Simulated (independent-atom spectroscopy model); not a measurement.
## X-ray fluorescence of LiMo₂O₄

Material: LiMo₂O₄, density 4.836 g/cm³ (from a DFT-relaxed cell). Calculated with the Sherman equation for a thick sample under monochromatic light: primary fluorescence only, ideal detector. Only a fixed set of main lines is modelled (Kα, Kβ; from Sc Lℓ, Lη, Lα, Lβ1-4,6,15, Lγ1-3; from Gd Mα and Mβ, which are rough), and Siegbahn partners within 80 eV are merged at their weighted mean. Lines under 1 keV or 0.3 % are left out.

Conditions: 17.479 keV photons, incidence 45°, take-off 45° from the surface.

```csv
energy (keV),assignment,relative intensity,depth (μm)
2.016,Mo Lℓ,2.8,1.7
2.120,Mo Lη,0.86,1.9
2.293,"Mo Lα1,2",100.0,2.3
2.395,Mo Lβ1,36.8,2.6
2.458,Mo Lβ6,0.77,2.8
2.467,"Mo Lβ3,4",23.8,2.8
2.518,"Mo Lβ2,15",4.3,2.9
2.623,Mo Lγ1,0.52,1.1
2.831,"Mo Lγ2,3",1.3,0.94
```

The depth is the 1/e sampling depth of each line in this geometry.

No peak is listed for Li, O: its lines are not excited, lie outside the range or fall under the cut.
